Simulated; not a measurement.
Ce in space group Cmcm (No. 63; Ce on 4c) at seven volumes, LDA (plane waves, PAW), shape and atoms relaxed at each. One row is withheld.

```tsv
V (Å³/atom)	P (GPa)
20.861	7.10
21.549	4.29
22.237	1.97
22.924	0.00
23.612	?
24.300	-3.26
24.988	-4.48
```

Q: Fit the shown pressures and predict the withheld one.

A: P = (3/2)B₀(x^(7/2) − x^(5/2))[1 + (3/4)(B′ − 4)(x − 1)] with x = (V₀/V)^(2/3). Least squares on the six rows gives V₀ = 22.910 Å³/atom, B₀ = 62.1 GPa, B′ = 4.20. At V = 23.612, x = 0.9801 and P = -1.76 GPa. The run itself gave -1.77 GPa.

The workflow started from an entry of the Crystallography Open Database (COD), which files this formula under 3 space groups. It is not the phase usual at ambient conditions (space group No. 225). The LDA relaxation kept the symmetry of its start; its stability against distortions is not shown here. The workflow began spin-polarised and lost its moments. The 4f shell is in the valence. No Hubbard U is applied. Scalar-relativistic: spin–orbit coupling is off unless named, which matters more the heavier the elements.

Potentials: the later of the program's two PAW sets.
